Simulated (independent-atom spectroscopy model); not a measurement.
Simulated: angle-resolved photoelectron peak ratio of a uniform film on a substrate, with effective attenuation lengths from TPP-2M inelastic mean free paths (nominal band gaps) corrected for elastic scattering by the single-scattering albedo, Dirac-Hartree-Slater cross sections, magic-angle geometry in the dipole approximation. Angles are from the surface normal. Film TaN (13.92 g/cm³) on SiO₂ (2.2 g/cm³), photon energy 9251.7 eV, peaks Ta 3p3/2 (film) and Si 1s (substrate).

Attenuation lengths: 6.18 nm for the film peak in the film, 6.46 nm for the substrate peak in the film and 15.2 nm in the substrate.

Problem. The model is R = R∞·[1 − exp(−d/(L_f cos θ))]/exp(−d/(L_s cos θ)), with L_f and L_s the lengths of the film and substrate peaks in the film, and R∞ = 3.668 the ratio of the two bulk signals. How thick is the film?

| emission angle (°) | film/substrate ratio |
| --- | --- |
| 0 | 0.213 |
| 10 | 0.216 |
| 20 | 0.227 |
| 30 | 0.247 |
| 40 | 0.280 |
| 45 | 0.305 |
| 50 | 0.336 |
| 55 | 0.379 |

Solution. d = 0.35 nm. At normal emission 1 − exp(−d/L_f) = 0.0550 and exp(−d/L_s) = 0.947, which gives R ≈ 0.213.
